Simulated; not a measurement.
K₂Se (anti-fluorite, Fm-3m), the unnamed program at the PBE level (PAW). The conduction-band minimum lies at Γ, with 1 equivalent valley. Second derivatives d²E/dk² of the lowest band at one valley (eV·Å²), along Cartesian directions:

```json
[
 {"direction": "[100]", "d²E/dk²": "23.58"},
 {"direction": "[010]", "d²E/dk²": "23.58"},
 {"direction": "[001]", "d²E/dk²": "23.58"},
 {"direction": "[110]", "d²E/dk²": "23.58"},
 {"direction": "[101]", "d²E/dk²": "23.58"},
 {"direction": "[011]", "d²E/dk²": "23.58"}
]
```

Problem. Find the principal effective masses, the density-of-states mass and the conductivity mass.

Solution. Off-diagonal terms follow from H_xy = H[110] − (H_xx + H_yy)/2, and m*/mₑ = 7.620 eV·Å² over each eigenvalue: 0.32, 0.32, 0.32. One valley's DOS mass (m₁m₂m₃)^(1/3) = 0.32, conductivity mass 3/(Σ 1/mᵢ) = 0.32 mₑ.

Problem. What effective density of states Nc follows at 300 K for parabolic valleys?

Solution. Nc = 2.509e19 × 1 × (0.32)^(3/2) ≈ 4.5e18 cm⁻³.

The workflow started from an entry of the Crystallography Open Database (COD). Whether it is the stable phase at ambient conditions was not checked. Symmetry was held in the PBE relaxation; whether a distortion lowers the energy is not shown. Spin–orbit coupling is left out wherever it is not named.

Potentials: the later of the program's two PAW sets.

Edges and masses are those of Kohn–Sham bands, whose gap is no quasiparticle gap.
